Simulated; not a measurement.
Input file for the program:

Input:
```yaml
crystal:
  lattice:
    - [1.4151349079, 0.81702852, 4.6419354585]
    - [-1.4151349079, 0.81702852, 4.6419354585]
    - [0.0, -1.63405704, 4.6419354585]
  atoms:
    - { symbol: B, position: [0.0056821179, 0.0056821179, 0.0056821179] }
    - { symbol: N, position: [0.8812609657, 0.8812609657, 0.8812609657] }
    - { symbol: Si, position: [0.4957872454, 0.4957872454, 0.4957872454] }
    - { symbol: C, position: [0.367236671, 0.367236671, 0.367236671] }
kpoints:
  mp_grid: { grid: [11, 11, 11] }
basis: { xc_grid: 2 }
hamiltonian:
  xc: pbesol
  pseudopotentials: { paw: { folder: ./paw }, kind: paw }
scf:
  occupations: { method: gaussian, width: 0.01 }
relax:
  f_tol: 0.002
  max_steps: 60
  cell: { stress_tol: 0.03 }
output: { eigenvalues: true }
```

Output (shortened):

```
basis.fft_grid_basis auto: the FFT boxes are laid along the combinations [[1, 0, -1], [0, 1, -1], [0, 0, 1]] of the cell's own vectors, 2.830, 2.830 and 4.921 …
Pseudopotential: B, paw, valence charge 3
Pseudopotential: N, paw, valence charge 5
Pseudopotential: Si, paw, valence charge 4
Pseudopotential: C, paw, valence charge 4
Functional definition: PBEsol
Crystal: 4 atoms, lattice volume = 32.202 Å³
Basis set: ecut = 420 eV, 663 PW (Γ), FFT grids on a1−a3, a2−a3, a3, exchange–correlation on 40×40×72 points (8 copies of the dense FFT grid, shifted against one another)
Bands: 12, of which v1, the nominal top of the filled ones, is band 8 counted from 1 (7 counted from 0)
Symmetry: 6 space group operations
Space group: R3m (ITA 160), of the structure as read, at distance tolerance 3.2e-5 Å
k-points: 146 of 1331 (time reversal used)
SCF iter   1: F=—  HF=-1403.981335 eV  |F-HF|=—  |Δ(HF+E_count)|=         —  Δρ=1.34e-1  dr2=8.03e0  ethr=3.10e-3  ⟨swp⟩=6.5  Hψ=12410  notcnv=0
preconditioner: auto → none
SCF iter   2: F=—  HF=-1401.356898 eV  |F-HF|=—  |Δ(HF+E_count)|=    2.62e0  Δρ=5.53e-2  dr2=8.51e-1  ethr=3.10e-3  ⟨swp⟩=4.7  Hψ=5791  notcnv=0
SCF iter   3: F=—  HF=-1401.145786 eV  |F-HF|=—  |Δ(HF+E_count)|=   2.11e-1  Δρ=2.28e-2  dr2=9.55e-2  ethr=3.10e-3  ⟨swp⟩=3.0  Hψ=4152  notcnv=0  defer=6
SCF iter   4: F=—  HF=-1401.133514 eV  |F-HF|=—  |Δ(HF+E_count)|=   1.23e-2  Δρ=6.67e-3  dr2=1.67e-2  ethr=5.97e-4  ⟨swp⟩=2.6  Hψ=3203  notcnv=0
SCF iter   5: F=—  HF=-1401.130015 eV  |F-HF|=—  |Δ(HF+E_count)|=   3.50e-3  Δρ=1.41e-3  dr2=5.81e-4  ethr=1.04e-4  ⟨swp⟩=2.7  Hψ=3126  notcnv=0
SCF iter   6: F=—  HF=-1401.129951 eV  |F-HF|=—  |Δ(HF+E_count)|=   6.40e-5  Δρ=2.55e-4  dr2=9.59e-6  ethr=3.63e-6  ⟨swp⟩=2.7  Hψ=3143  notcnv=0
SCF iter   7: F=—  HF=-1401.129958 eV  |F-HF|=—  |Δ(HF+E_count)|=   6.89e-6  Δρ=6.14e-5  dr2=5.40e-7  ethr=5.99e-8  ⟨swp⟩=2.7  Hψ=3105  notcnv=0
SCF iter   8: F=-1401.129958 eV  HF=-1401.129958 eV  |F-HF|=1.28e-9  |Δ(HF+E_count)|=   2.62e-7  Δρ=7.61e-6  dr2=1.19e-8  ethr=6.25e-10  ⟨swp⟩=6.3  Hψ=9836  notcnv=0
SCF 1 converged in 8 iterations: F = -1401.129958 eV  dr2 = 1.19e-8
relax step   1: F+E_penalty+E_count = -1401.12995779 eV  Δ(F+E_penalty+E_count) = +0.000e0 eV  max|allowed force component| = 1.220e-3 eV/Å  Δτ_max = 0.0000 Å  P = -0.006 GPa  Ω = 32.202 Å³  (8 SCF iters, dr2 threshold 1.00e-7 eV, accepted)
Crystal: 4 atoms, lattice volume = 32.202 Å³
iter 1 solved again at ethr=2.99e-7 eV; its pass at ethr=3.10e-3 eV (dr2=4.78e-5 eV) is discarded
SCF iter   1: F=—  HF=-1401.129954 eV  |F-HF|=—  |Δ(HF+E_count)|=         —  Δρ=7.59e-6  dr2=1.11e-8  ethr=2.99e-7  ⟨swp⟩=3.1  Hψ=18070  notcnv=0
preconditioner: auto → none
SCF iter   2: F=—  HF=-1401.129958 eV  |F-HF|=—  |Δ(HF+E_count)|=   3.87e-6  Δρ=3.88e-6  dr2=1.93e-9  ethr=6.95e-11  ⟨swp⟩=2.8  Hψ=3291  notcnv=0
SCF iter   3: F=—  HF=-1401.129958 eV  |F-HF|=—  |Δ(HF+E_count)|=   1.37e-9  Δρ=9.83e-7  dr2=3.47e-10  ethr=1.21e-11  ⟨swp⟩=2.3  Hψ=2695  notcnv=0
SCF iter   4: F=—  HF=-1401.129958 eV  |F-HF|=—  |Δ(HF+E_count)|=  1.00e-11  Δρ=2.54e-7  dr2=1.74e-11  ethr=2.17e-12  ⟨swp⟩=2.1  Hψ=2393  notcnv=0
iter 5 did not close the SCF: its close was put off for the readings that it lacked (scf_convergence_deferred on its scf_iter line)
SCF iter   5: F=-1401.129958 eV  HF=-1401.129958 eV  |F-HF|=0.00e0  |Δ(HF+E_count)|=  2.27e-12  Δρ=6.17e-8  dr2=1.00e-12  ethr=1.00e-12  ⟨swp⟩=1.0  Hψ=1752  notcnv=0
iter 6 did not close the SCF: its close was put off for the readings that it lacked (scf_convergence_deferred on its scf_iter line)
SCF iter   6: F=-1401.129958 eV  HF=-1401.129958 eV  |F-HF|=2.27e-13  |Δ(HF+E_count)|=  4.55e-13  Δρ=1.47e-8  dr2=3.76e-14  ethr=1.00e-12  ⟨swp⟩=1.0  Hψ=1752  notcnv=0
iter 7 did not close the SCF: its close was put off for the readings that it lacked (scf_convergence_deferred on its scf_iter line)
SCF iter   7: F=-1401.129958 eV  HF=-1401.129958 eV  |F-HF|=4.55e-13  |Δ(HF+E_count)|=    0.00e0  Δρ=4.98e-9  dr2=7.47e-15  ethr=1.00e-12  ⟨swp⟩=1.0  Hψ=1752  notcnv=0
iter 8 did not close the SCF: its close was put off for the readings that it lacked (scf_convergence_deferred on its scf_iter line)
SCF iter   8: F=-1401.129958 eV  HF=-1401.129958 eV  |F-HF|=2.27e-13  |Δ(HF+E_count)|=  4.55e-13  Δρ=1.40e-9  dr2=2.89e-16  ethr=1.00e-12  ⟨swp⟩=1.0  Hψ=1752  notcnv=0
SCF iter   9: F=-1401.129958 eV  HF=-1401.129958 eV  |F-HF|=4.55e-13  |Δ(HF+E_count)|=    0.00e0  Δρ=3.97e-10  dr2=2.50e-17  ethr=1.00e-12  ⟨swp⟩=2.0  Hψ=4953  notcnv=0
SCF 2 converged in 9 iterations: F = -1401.129958 eV  dr2 = 2.50e-17
relax step   2: F+E_penalty+E_count = -1401.12995779 eV  Δ(F+E_penalty+E_count) = -4.279e-9 eV  max|allowed force component| = 1.171e-3 eV/Å  Δτ_max = 0.0000 Å  P = -0.007 GPa  Ω = 32.202 Å³  stress off target by 1.09e-2 GPa  SCF on the basis re-selected at …
basis re-selected at this cell: Δ(F+E_penalty+E_count) = -4.279e-9 eV, ΔP =  0.000 GPa vs the last step
the relaxation is at rest under the 6 symmetry operations that the run kept from its start: a minimum is not shown …
SCF converged after 9 iterations
Stability not checked: this state was not tested for a lower state beside it, because too few of the mixer's solves of this state at the end of the SCF gave a …
Free energy (F): -1401.129958 eV
Harris-Foulkes:  -1401.129958 eV  (|F-HF|=4.55e-13)
Internal energy: -1401.129958 eV  (E = F + TS)
E sigma→0 (E₀):  -1401.129958 eV
Fermi energy:    11.645473 eV
--- Per-component energies (eV) ---
  E_band       = 52.904807
  E_kinetic    = 313.974516
  E_local      = -271.016242  (includes V_loc(G=0)·N_el)
  E_nonlocal   = 88.398972
  E_hartree    = 88.542591
  E_xc         = -197.061554
  E_vxc        = -222.980465  (∫ρ·V_xc dr)
  E_paw        = -792.318561  (= ΣΔE_a)
  E_vpaw       = -32.558037  (= ΣTr[D̂ρ^β])
  E_aug_tail   = 0.000883  (compensation charges beyond the density's cutoff)
  E_ewald      = -631.746032
  E_core_change = 0.095471  (= ΣΔE_core)
  E_smearing   =  0.000000  (= −TS)
  E_closure    = 0.000000  (closes the sum)
  Σ components = -1401.129958   (vs F -1401.129958, Δ=0.00e0)
  [band-id]    e_kinetic+e_local+e_nonlocal+2·e_hartree+e_vxc+e_vpaw+e_augmentation_tail = 52.904807   (vs E_band 52.904807, Δ=1.53e-8)
--- Forces (eV/Å), atoms counted from 1 ---
  atom   1  B      0.00000000     0.00000000    -0.00104285
  atom   2  N      0.00000000     0.00000000    -0.00063667
  atom   3  Si     0.00000000     0.00000000     0.00050906
  atom   4  C      0.00000000     0.00000000     0.00117059
  max |Σ_I F_I| component: 1.32e-7 eV/Å
--- Stress (GPa, compression-positive) ---
       -0.004666       0.000000       0.000000
        0.000000      -0.004666       0.000000
        0.000000       0.000000      -0.010948
  P = ⅓ Tr σ = -0.0068 GPa (-0.068 kbar)
--- Band table (eV; the first three rows and the last of 146) ---
  k-point 0: bands = ["-8.9073", "-2.3433", "0.5421", "6.8886", "6.8886", "10.4022", "11.5158", "11.5158", "14.6158", "17.3874", "18.5952", "18.5952"]
  k-point 1: bands = ["-8.7622", "-2.2377", "0.7269", "6.2435", "6.7465", "10.2257", "10.7770", "11.1893", "15.0823", "17.2841", "18.1879", "18.8057"]
  k-point 2: bands = ["-8.3393", "-1.9293", "1.2555", "4.7831", "6.3946", "8.9550", "9.8954", "10.4644", "15.4480", "16.9814", "18.1702", "18.8609"]
  k-point 145: bands = ["-8.5675", "-3.6887", "4.5336", "5.7459", "6.7452", "6.8127", "10.6794", "11.1044", "15.8859", "17.2033", "19.0862", "19.3036"]
--- Relaxed structure (1 steps of the walk, 1 accepted, 1 SCFs on fresh bases) ---
  F+E_penalty+E_count = -1401.12995779 eV   max|allowed force component| = 1.171e-3 eV/Å   (the final SCF, on the basis selected at the relaxed cell)
  cell:  # Å, volume = 32.2022 Å³
    - [1.4151349078864024, 0.8170285200078506, 4.6419354585]
    - [-1.4151349078864024, 0.8170285200078506, 4.6419354585]
    - [0.0, -1.6340570400157013, 4.6419354585]
  atoms:
    - { symbol: B, position: [0.0056821179, 0.0056821179, 0.0056821179] }
    - { symbol: N, position: [0.8812609657000001, 0.8812609657000001, 0.8812609657000001] }
    - { symbol: Si, position: [0.4957872454000001, 0.4957872454000001, 0.4957872454000001] }
    - { symbol: C, position: [0.36723667100000007, 0.36723667100000007, 0.36723667100000007] }
```

Cost: very roughly 14 core-seconds on shared cores.

The start of the workflow was typed in or built on a structure type; neither database checked (COD, Materials Project) lists it. Its standing as an ambient phase is unchecked. The cell was relaxed with PBEsol under the symmetry of its start; its stability against distortions is not shown here.

Potentials: the earlier of the program's two PAW sets. The files were generated under PBE; for other functionals the program regenerates the frozen cores, and for LDA and PBEsol the local potential too.

The program is a plane-wave DFT code.
